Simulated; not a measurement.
GdIn (slightly tetragonal CsCl type, space group No. 123), r²SCAN in a plane-wave PAW code, all energies at zero smearing, with the estimated change up to a 700 eV cutoff added, with one set of potentials and settings (totals compare only within such a set). Cell of 2 atoms (1 Gd, 1 In): -14959.187 eV.

| element | reference phase | E (eV/atom) |
|---|---|---|
| Gd | P6_3/mmc, 2 atoms in the cell, spin-polarised | -9346.2400 |
| In | I4/mmm, 1 atoms in the cell | -5611.8204 |

Formation energy per atom, worked out: (-14959.187 − 1×(-9346.2400) − 1×(-5611.8204))/2 = -0.563 eV/atom (-54 kJ per mol of atoms), at 0 K, without zero-point energy or fitted corrections.

Space group P4/mmm: a tetragonal variant of the CsCl type, which relaxed to a nearly cubic cell (a = 3.790 Å, c = 3.785 Å). The workflow started from an entry of the Crystallography Open Database (COD), which files this formula under 2 space groups. Whether it is the stable phase at ambient conditions was not checked. The cell was relaxed with r²SCAN under the symmetry of its start; its stability against distortions is not shown here. Magnetic state: ferromagnetic, the only order run, not a proven ground state. The cell computed holds one magnetic atom, so no antiferromagnetic order was within reach. Caveat: open 4f shells can settle in a state that is not the lowest. Other orbital occupations within this spin state were not tried. No Hubbard U is applied. The references are the lowest solids computed at this level, not always the standard phases. Spin–orbit coupling is left out wherever it is not named.

Potentials: the later of the program's two PAW sets.
